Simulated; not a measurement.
MgS (zinc blende, F-43m) at seven volumes, LDA in a plane-wave PAW code, scaled uniformly. One row is withheld.

```
V (Å³/atom)  P (GPa)  gap on the k-mesh (eV)
-----------  -------  ----------------------
19.909          7.03                    3.63
20.565          4.32                    3.67
21.221          2.00                    3.52
21.878          0.00                    3.37
22.534             ?                       ?
23.190         -3.18                    3.08
23.847         -4.44                    2.94
```

### Question
Fit the shown pressures and predict the withheld one.

### Answer
P = (3/2)B₀(x^(7/2) − x^(5/2))[1 + (3/4)(B′ − 4)(x − 1)] with x = (V₀/V)^(2/3). Least squares on the six rows gives V₀ = 21.879 Å³/atom, B₀ = 61.5 GPa, B′ = 4.08. At V = 22.534, x = 0.9805 and P = -1.71 GPa. The run itself gave -1.71 GPa.

### Question
Do the same for the gap.

### Answer
A parabola in y = ln(V/V₀) gives E_g = 3.40 + (-4.3)y + (-15)y² eV; at y = 0.0295 that is 3.26 eV. The run gave 3.22 eV, so one smooth curve does not hold; the edges may move to other bands or points.

The cell is a constructed one: a structure type filled with these elements; the Crystallography Open Database copy checked does not list it. COD files the formula under space group No. 225, so this cell is another polymorph or a model. Whether it is the stable phase at ambient conditions was not checked. Symmetry was held in the LDA relaxation; phonons on a q-mesh show no instability.

Potentials: the later of the program's two PAW sets.
